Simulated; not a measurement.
Fields on a plane of hypothetical HgO (zinc blende)

```
HgO
1.0
    0.00000     2.59797     2.59797
    2.59797     0.00000     2.59797
    2.59797     2.59797     0.00000
O Hg
1 1
Direct
  0.75000   0.75000   0.75000
  0.00000   0.00000   0.00000
```

The slice is a {100} plane (indices of the conventional cell) through the point (0.750, 0.750, 0.750) (fractional), spanned by u = [100] and v = [0 1 -1] in vectors of this cell: u (3.67 Å) and v (3.67 Å, at 90° to u). It covers one period; positions are fractions (u, v).

Atoms on it: O at (0.00, 0.00).

All values below come from PBEsol (plane waves to 420 eV, PAW, scalar-relativistic). k mesh 15×15×15. Inside the PAW spheres the values are not all-electron values, and peaks at nuclei hang on which shells count as valence. At this level the bands of HgO touch or barely overlap. HgO was placed on the zincblende prototype; in this space group it isn't among the measured cells at hand, so it is a hypothetical phase, unless it forms under other conditions; the measured ambient cells at hand have space group No. 62. HgO was relaxed with its symmetry unable to fall. Spin-orbit coupling is left out, though Hg is heavy.

```
|xxxxxxxx=**+=:.  ..:-=*+*xxxxxxx|
|xxxxxxxx+**+=::. ..-=+***xxxxxxx|
|xxxxxxxx*##++-::.::-=*##*xxxxxxx|
|xxxxxxx*#%#*+=-----=+*#%#*xxxxxx|
|xxxxxxx#%%%#*+=====+*#%%%#xxxxxx|
|xxxxxx#%@@%##*+++++*##%@@%#xxxxx|
|xxxx+#%@@@@%##*****##%@@@@%#*xxx|
|==+*#%@@@@@%%#######%%@@@@@%#*+=|
|***#%%@@@@@@%%%%%%%%%@@@@@@%%#**|
|***##%%@@@@@@%%%%%%%@@@@@@%%##**|
|+++**##%%@@@@@@@@@@@@@@@%%%#**++|
|--==+*##%%@@@@@@@@@@@@@%%##*+==-|
|::--=+*##%%@@@@@@@@@@@%%##*+=--:|
|...:-=+*#%%@@@@@@@@@@@%%#*+=-:..|
|  .:-=+*#%%@@@@@@@@@@@%%#*+=-:. |
|  ..-=+*#%%@@@@@@@@@@@%%#*+=-.. |
|  .:-=+*#%%@@@@@@@@@@@%%#*+=-:. |
|...:-=+*#%%@@@@@@@@@@@%%#*+=-:..|
|::--=+*##%%@@@@@@@@@@@%%##*+=--:|
|--==+*##%%@@@@@@@@@@@@@%%##*+==-|
|+++**##%%@@@@@@@@@@@@@@@%%%#**++|
|***##%%@@@@@@%%%%%%%@@@@@@%%##**|
|***#%%@@@@@@%%%%%%%%%@@@@@@%%#**|
|==+*#%@@@@@%%#######%%@@@@@%#*+=|
|xxxx+#%@@@@%##*****##%@@@@%#*xxx|
|xxxxxx#%@@%##*+++++*##%@@%#xxxxx|
|xxxxxxx#%%%#*+=====+*#%%%#xxxxxx|
|xxxxxxx*#%#*+=-----=+*#%#*xxxxxx|
|xxxxxxxx*##++-::.::-=*##*xxxxxxx|
|xxxxxxxx+**+=::. ..-=+***xxxxxxx|
|xxxxxxxx=**+=:.  ..:-=*+*xxxxxxx|
|xxxxxxxx=**+=:.    :-=*+*xxxxxxx|
```
Scale: ten equal steps from 3.30 (start of ' ') to 7.28 (end of '@'), in the order ' .:-=+*#%@'. Values: electrostatic potential energy of an electron, from the cell's mean, in eV. The map has 32 points along u (one character each, u = 0 at the left) and 32 along v (v = 0 in the bottom row). Points within 0.9 Å of a nucleus are blanked (x), as the pseudised field means little there. The zero, the cell's mean, hangs on the PAW cores.

```
|99998765443333333333333445678999|
|99988765443333333333333445678899|
|99887665433333333333333345667889|
|88877654433322223222233344567788|
|77766554333222222222223334556677|
|66665543332222222222222333455666|
|55554433322222222222222233344555|
|54444333222111111111112223334444|
|44433332221111111111111222333344|
|33333322211111111111111122233333|
|33333222111110000000111112223333|
|33332222111100000000011112222333|
|33332222111000000000001112222333|
|33332222111000000000001112222333|
|33332222111000000000001112223333|
|33333222111000000000001112223333|
|33332222111000000000001112223333|
|33332222111000000000001112222333|
|33332222111000000000001112222333|
|33332222111100000000011112222333|
|33333222111110000000111112223333|
|33333322211111111111111122233333|
|44433332221111111111111222333344|
|54444333222111111111112223334444|
|55554433322222222222222233344555|
|66665543332222222222222333455666|
|77766554333222222222223334556677|
|88877654433322223222233344567788|
|99887665433333333333333345667889|
|99988765443333333333333445678899|
|99998765443333333333333445678999|
|99998765543333333333333455678999|
```
Scale: ten equal steps from -1.58 (start of '0') to 0.88 (end of '9'), in the order '0123456789'. Values: log₁₀ of the valence density in e/Å³. The map has 32 points along u (one character each, u = 0 at the left) and 32 along v (v = 0 in the bottom row). The scale is logarithmic, as a density can span decades between atoms and voids.
